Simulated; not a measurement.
KF$_{2}$:
```
CELL_PARAMETERS angstrom
      4.98104     0.00000     0.00000
      0.00000     4.98104     0.00000
      0.00000     0.00000     4.93441
ATOMIC_POSITIONS crystal
  K  0.50000 0.50000 0.00000
  K  0.00000 0.00000 0.50000
  F  0.86272 0.86272 0.00000
  F  0.13728 0.13728 0.00000
  F  0.63728 0.36272 0.50000
  F  0.36272 0.63728 0.50000
```
The run started spin-polarised and ended ferromagnetic.

Relaxed with PBEsol. Special points in fractions of this cell's reciprocal vectors: Γ (0.000, 0.000, 0.000); X (0.000, 0.500, 0.000); M (0.500, 0.500, 0.000); Z (0.000, 0.000, 0.500); R (0.000, 0.500, 0.500); A (0.500, 0.500, 0.500).

Q: List the band energies nearest the valence-band maximum at these points for the unnamed program at the PBEsol level (PAW).

A: In eV from the valence-band maximum; about four levels below and three above (degenerate sets whole), none deeper than 8.9 eV; points with the same levels are listed once.

```csv
k,below,above
Γ ↑,-0.82 -0.82 -0.51 -0.15 -0.15,6.64 9.54 10.52
X ↑,-0.55 -0.55 -0.43 -0.43,8.51 8.51 11.13 11.13
M ↑,-0.47 -0.47 -0.17 -0.17,9.85 9.85 9.92 9.92
Z ↑,-0.65 -0.65 -0.15 -0.15,8.32 8.32 10.33 10.33
R ↑,-0.54 -0.54 -0.42 -0.42,9.19 9.19 10.18 10.18
A ↑,-0.46 -0.46 -0.18 -0.18,9.98 9.98 10.20 10.20
Γ ↓,-0.44 -0.38 -0.38 -0.05,1.72 1.72 6.72
X ↓,-0.37 -0.37 -0.10 -0.10,1.40 1.40 8.63 8.63
M ↓,-0.43 -0.43 0.00 0.00,1.69 1.69 9.98 9.98
Z ↓,-0.24 -0.24 -0.20 -0.20,1.72 1.72 8.39 8.39
R ↓,-0.24 -0.24 -0.08 -0.08,1.42 1.42 9.30 9.30
A ↓,-0.20 -0.20 0.00 0.00,1.69 1.69 10.06 10.06
```

Space group P4_2/mnm. The workflow started from a Materials Project entry (that database holds measured and hypothetical structures alike); the Crystallography Open Database copy checked does not list it. Its standing as an ambient phase is unchecked. Symmetry was held in the PBEsol relaxation; whether a distortion lowers the energy is not shown. The final state is ferromagnetic, the only order run, not a proven ground state. No Hubbard U is applied.

Potentials: the later of the program's two PAW sets.
